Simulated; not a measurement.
Here is the system:

BC₅:
```cif
data_C5B
_chemical_formula_sum 'B1 C5'
_space_group_name_H-M_alt 'P 1'
_space_group_IT_number 1
_cell_length_a 2.53754
_cell_length_b 2.53754
_cell_length_c 6.36332
_cell_angle_alpha 90.000
_cell_angle_beta 90.000
_cell_angle_gamma 120.000
loop_
_space_group_symop_operation_xyz
  'x, y, z'
loop_
_atom_site_label
_atom_site_type_symbol
_atom_site_fract_x
_atom_site_fract_y
_atom_site_fract_z
_atom_site_occupancy
B1 B 0.00000 0.00000 0.00361 1
C1 C 0.33333 0.66667 0.11120 1
C2 C 0.33333 0.66667 0.34639 1
C3 C 0.66667 0.33333 0.42881 1
C4 C 0.66667 0.33333 0.67191 1
C5 C 0.00000 0.00000 0.75038 1
```

This is the PBEsol-relaxed structure.

### Question
All from PBEsol in a plane-wave PAW code, unless another level is named. Estimate the electronic character.

### Answer
metallic (no gap).

### Question
What about the density of states at the Fermi level?

### Answer
0.13 states/eV per atom (mean over ±0.08 eV).

### Question
Next, the formation energy from the elements (no fitted shifts)?

### Answer
0.17 eV/atom.

Space group P3m1. The start of the workflow was typed in or built on a structure type; the Crystallography Open Database copy checked does not list it. Whether it is the stable phase at ambient conditions was not checked. The PBEsol relaxation kept the symmetry of its start; of distortions, only those at the zone centre were tested. Its formation energy is positive at this level, so the cell may be metastable or incomplete. The references are the lowest solids computed at this level, not always the standard phases.

Potentials: the earlier of the program's two PAW sets. The files were generated under PBE; for other functionals the program regenerates the frozen cores, and for LDA and PBEsol the local potential too.
